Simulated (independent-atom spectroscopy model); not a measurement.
**Ce₂SeF₄: neutron scattering length density**

Material: Ce₂SeF₄, density 6.359 g/cm³ (from a DFT-relaxed cell). Computed from tabulated neutron scattering lengths and cross sections; absorption goes as the wavelength, and magnetic scattering is left out.

Wavelength 2.5 Å.

| Property | Result |
| --- | --- |
| Scattering length density | 3.54 × 10⁻⁶ Å⁻² |
| Critical q | 0.0133 Å⁻¹ |
| Absorption coefficient | 0.159 cm⁻¹ |
| Incoherent coefficient | 0.00284 cm⁻¹ |
| N × coherent cross section (no crystal structure) | 0.263 cm⁻¹ |
| 1/e length, absorption and incoherent | 61.8 mm |
| X-ray scattering length density at Cu Kα (rₑNΣf₁, Henke) | 45.1 × 10⁻⁶ Å⁻² |
